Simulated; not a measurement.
An input:

Input:
```yaml
crystal:
  lattice:
    - [3.6207833407, 0.0, 0.0]
    - [-1.8103916703, 3.1356903546, 0.0]
    - [0.0, 0.0, 46.0]
  periodic: [true, true, false]
  atoms:
    - { symbol: P, position: [0.3333333333, 0.6666666667, 0.3950778362] }
    - { symbol: Ge, position: [0.6666666667, 0.3333333333, 0.4181339578] }
    - { symbol: P, position: [0.6666666667, 0.3333333333, 0.4689254857] }
    - { symbol: Ta, position: [0.0, 0.0, 0.5] }
    - { symbol: P, position: [0.6666666667, 0.3333333333, 0.5310745143] }
    - { symbol: Ge, position: [0.6666666667, 0.3333333333, 0.5818660422] }
    - { symbol: P, position: [0.3333333333, 0.6666666667, 0.6049221638] }
kpoints:
  mp_grid: { grid: [24, 24, 1] }
basis: { xc_grid: 2 }
hamiltonian:
  xc: pbe
  pseudopotentials: { kind: paw }
scf:
  occupations: { method: gaussian, width: 0.05 }
relax:
  f_tol: 0.002
  max_steps: 80
  cell: { stress_2d_tol: 0.01 }
output:
  eigenvalues: true
```

Q: How many symmetry operations and irreducible k-points will the run report?

A: 12 operations, 61 of 576 k-points.

Q: With a cutoff of 420 eV, how many plane waves at Γ?

A: 10065.

It took about 5 core-minutes (a rough figure) on shared server cores.

Space group P-6m2 (MA2Z4 (prismatic core, outer Z over the empty site)-type). The layer was typed in or built on a layer type; whether it exists free-standing was not checked. The cell was relaxed with PBE under the symmetry of its start; its stability against distortions is not shown here. No spin polarisation was allowed. Spin–orbit coupling is left out wherever it is not named.

Potentials: the later of the program's two PAW sets.

The program is a plane-wave DFT code.
